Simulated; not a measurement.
MgGeN$_{2}$ in space group Pna2_1 (No. 33; Mg on 4a, Ge on 4a, N on 4a, N on 4a), plane-wave PAW PBEsol, all energies at zero smearing, with the estimated change up to a 700 eV cutoff added, with one set of potentials and settings (totals compare only within such a set). Cell of 16 atoms (4 Mg, 4 Ge, 8 N): -27700.788 eV.

```json
[
 {"element": "Mg", "reference phase": "P6_3/mmc, 2 atoms in the cell", "E (eV/atom)": "-1912.0511"},
 {"element": "Ge", "reference phase": "Fd-3m, 2 atoms in the cell", "E (eV/atom)": "-4253.4978"},
 {"element": "N", "reference phase": "P2_13, 8 atoms in the cell", "E (eV/atom)": "-378.4882"}
]
```

Formation energy per atom, worked out: (-27700.788 − 4×(-1912.0511) − 4×(-4253.4978) − 8×(-378.4882))/16 = -0.668 eV/atom (-64 kJ per mol of atoms), at 0 K, without zero-point energy or fitted corrections.

The PBEsol relaxation kept the symmetry of its start. The references are the lowest solids computed at this level, not always the standard phases (solids in place of the gases).

Potentials: the later of the program's two PAW sets.
